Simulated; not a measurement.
YPd$_{3}$: computed property card

YPd$_{3}$:
```
CELL_PARAMETERS angstrom
      4.12816     0.00000     0.00000
      0.00000     4.12816     0.00000
      0.00000     0.00000     4.12816
ATOMIC_POSITIONS crystal
  Y  0.00000 0.00000 0.00000
  Pd 0.00000 0.50000 0.50000
  Pd 0.50000 0.00000 0.50000
  Pd 0.50000 0.50000 0.00000
```

Space group Pm-3m (No. 221), Cu3Au type; conventional cell a = b = c = 4.1282 Å, α = β = γ = 90.00°.

Method: DFT-PBE with PAW potentials. Geometry: relaxed at this level of theory. Other levels are named where they apply.

Cell and energy:

```
Property                                                       Value
-----------------------------------------------------  -------------
Volume per atom                                             17.59 Å³
Density                                                   9.63 g/cm³
Formation energy from the elements (no fitted shifts)  -0.86 eV/atom
```

Electronic structure:

```
Property                                                                     Value
------------------------------------  --------------------------------------------
Electronic character                                             metallic (no gap)
Density of states at the Fermi level  0.41 states/eV per atom (mean over ±0.08 eV)
```

Mechanics:

```
Item                                 Result
----------------------------------  -------
Bulk modulus (Birch–Murnaghan fit)  125 GPa
Pressure derivative B′                  4.9
```

The workflow started from an entry of the Crystallography Open Database (COD). Whether it is the stable phase at ambient conditions was not checked. The PBE relaxation kept the symmetry of its start; whether a distortion lowers the energy is not shown. No spin polarisation was allowed. The references are the lowest solids computed at this level, not always the standard phases. Spin–orbit coupling is left out wherever it is not named.

Potentials: the later of the program's two PAW sets.
